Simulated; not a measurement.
Input:

MgO:
Space group P3m1 (No. 156); a = 3.226 Å, b = 3.226 Å, c = 15.305 Å, α = 90.00°, β = 90.00°, γ = 120.00°

```
atom  site  symmetry       x       y       z
----  ----  --------  ------  ------  ------
Mg      1a       3m.  0.0000  0.0000  0.6482
Mg      1a       3m.  0.0000  0.0000  0.9793
Mg      1c       3m.  0.6667  0.3333  0.8138
Mg      1c       3m.  0.6667  0.3333  0.4820
Mg      1c       3m.  0.6667  0.3333  0.1475
Mg      1b       3m.  0.3333  0.6667  0.3138
O       1a       3m.  0.0000  0.0000  0.8516
O       1a       3m.  0.0000  0.0000  0.5204
O       1c       3m.  0.6667  0.3333  0.0185
O       1c       3m.  0.6667  0.3333  0.6860
O       1c       3m.  0.6667  0.3333  0.3529
O       1b       3m.  0.3333  0.6667  0.1860
```

This is the LDA-relaxed structure.

Problem. All from LDA (plane waves, PAW), unless another level is named. Predict the Born charges (a third of the trace).

Solution. Mg +1.81 to +1.82, O -1.82 to -1.81 e.

Problem. Give the electronic dielectric constant ε∞ (DFPT).

Solution. 3.01 (xx = yy), 3.08 (zz).

Problem. Give the static dielectric constant ε0 (ions relaxed, cell fixed).

Solution. 5.57 (xx = yy), 6.30 (zz).

The workflow started from a Materials Project entry (that database holds measured and hypothetical structures alike); the Crystallography Open Database copy checked does not list it. It is not the phase usual at ambient conditions (space group No. 225). The cell was relaxed with LDA under the symmetry of its start; phonons on a q-mesh show no instability.

Potentials: the later of the program's two PAW sets.
